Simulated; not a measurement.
An input:

Input:
```yaml
crystal:
  lattice:
    - [0.0, 3.2259753618, 3.2259753618]
    - [3.2259753618, 0.0, 3.2259753618]
    - [3.2259753618, 3.2259753618, 0.0]
  atoms:
    - { symbol: Ba, position: [0.0, 0.0, 0.0] }
kpoints:
  mp_grid: { grid: [11, 11, 11] }
  band_path:
    path:
      - [[0.0, 0.0, 0.0], [0.5, 0.0, 0.5], [0.625, 0.25, 0.625]]  # Γ-X-U
      - [[0.375, 0.375, 0.75], [0.0, 0.0, 0.0], [0.5, 0.5, 0.5], [0.5, 0.25, 0.75], [0.5, 0.0, 0.5]]  # K-Γ-L-W-X
    npoints: 18
hamiltonian:
  xc: r2scan
  pseudopotentials: { kind: paw }
scf:
  n_extra_bands: 8
  convergence: { dr2_threshold: 0.0000000001 }
  occupations: { method: gaussian, width: 0.1 }
checkpoint: { write: metal.run }
output:
  forces: true
  stress: true
  eigenvalues: true
  cutoff_correction: 700 eV
  dos:
    e_range: [-15.0, 12.0]
    de: 0.05
    nscf_kmesh: { grid: [17, 17, 17] }
    projected: { site_lists: { cell: [Ba] } }
```

Q: How many symmetry operations and irreducible k-points will the run report?

A: 48 operations, 56 of 1331 k-points.

Q: With a cutoff of 500 eV, how many plane waves at Γ?

A: 1687.

It took very roughly 30 core-seconds on shared server cores.

Space group Fm-3m (fcc (Cu type)). The cell is a constructed one: a structure type filled with these elements; the Crystallography Open Database copy checked does not list it. It is not the phase usual at ambient conditions (space group No. 229). The r²SCAN relaxation kept the symmetry of its start. At this level the phase is mechanically unstable. Scalar-relativistic: spin–orbit coupling is off unless named, which matters more the heavier the elements.

Potentials: the later of the program's two PAW sets.

The program is a plane-wave DFT code.
